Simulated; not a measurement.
Q: Each is relaxed and computed with DFT-PBE with PAW potentials. Which is the only metal?
(A) CrB2, MoSi2 or CaC2 type
(B) BAs, zinc blende
(C) BN, zinc blende
(D) BP, P4_2/mnm (B on 4f, P on 4g)

A: A, CrB2, MoSi2 or CaC2 type. CrB2: metal; BN: gap 4.46 eV (indirect); BAs: gap 1.20 eV (indirect); BP: gap 0.47 eV (indirect). Constructed cells (a structure type filled with these elements, in neither database checked): CrB2, MoSi2 or CaC2 type. Typed or built starts, not in the databases checked: BP, P4_2/mnm (B on 4f, P on 4g). Not the usual ambient phase: CrB2, MoSi2 or CaC2 type (usually AlB2 type); BN, zinc blende (usually hexagonal); BP, P4_2/mnm (B on 4f, P on 4g). Began spin-polarised and lost the moments: CrB2, MoSi2 or CaC2 type. All cells were relaxed under the symmetry of their starts (and spin orders); stability against distortions was not tested throughout. Spin–orbit coupling is left out wherever it is not named.

Potentials: the earlier of the program's two PAW sets.
